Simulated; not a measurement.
ZnTe:
Space group P6₃mc (No. 186); a = b = 4.337 Å, c = 7.132 Å, α = β = 90.00°, γ = 120.00°

```csv
atom,site,symmetry,x,y,z
Zn,2b,3m.,0.3333,0.6667,0.4995
Te,2b,3m.,0.3333,0.6667,0.1257
```

This is the HSE06-relaxed structure.

**Question.** All from DFT-HSE06 with PAW potentials, unless another level is named. Give the band gap.

**Answer.** 2.18 eV (direct).

**Question.** What about the valence-band maximum?

**Answer.** at Γ.

Space group P6_3mc (wurtzite). A made-up cell: these elements were put on the sites of a structure type; the Crystallography Open Database files this formula in space group No. 186, but the cells were not matched. It is not the phase usual at ambient conditions (space group No. 216). Symmetry was held in the HSE06 relaxation; whether a distortion lowers the energy is not shown. The hybrid was solved on a coarse mesh, the path and, where they were found, the r²SCAN edge points; its band edges are the extreme levels among these. Spin–orbit coupling is left out wherever it is not named.

Potentials: the later of the program's two PAW sets.
